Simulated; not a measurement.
Data sheet: NbSi$_{2}$ (DFT)

NbSi2:
```
CELL_PARAMETERS angstrom
      4.81289     0.00000     0.00000
     -2.40644     4.16808     0.00000
      0.00000     0.00000     6.61255
ATOMIC_POSITIONS crystal
  Nb 0.50000 0.50000 0.66667
  Nb 0.00000 0.50000 0.33333
  Nb 0.50000 0.00000 0.00000
  Si 0.68183 0.84092 0.33333
  Si 0.84092 0.68183 0.00000
  Si 0.15908 0.84092 0.66667
  Si 0.31817 0.15908 0.33333
  Si 0.15908 0.31817 0.00000
  Si 0.84092 0.15908 0.66667
```

Space group P6_422 (No. 181); conventional cell a = 4.813 Å, b = 4.813 Å, c = 6.613 Å, α = 90.00°, β = 90.00°, γ = 120.00°.

Method: PBE (plane waves, PAW). Geometry: relaxed at this level of theory. Other levels are named where they apply.

Cell and energy:

```yaml
volume_per_atom: 14.74 Å³
density: 5.60 g/cm³
Formation energy from the elements (no fitted shifts): -0.56 eV/atom
```

Electronic structure:

```yaml
electronic_character: metallic (no gap)
Density of states at the Fermi level: 0.39 states/eV per atom (mean over ±0.08 eV)
```

The workflow started from a Materials Project entry (that database holds measured and hypothetical structures alike); the Crystallography Open Database files this formula in space group No. 181, but the cells were not matched. Whether it is the stable phase at ambient conditions was not checked. Symmetry was held in the PBE relaxation; its stability against distortions is not shown here. The run is not spin-polarised. The references are the lowest solids computed at this level, not always the standard phases. Scalar-relativistic: spin–orbit coupling is off unless named, which matters more the heavier the elements.

Potentials: the later of the program's two PAW sets.
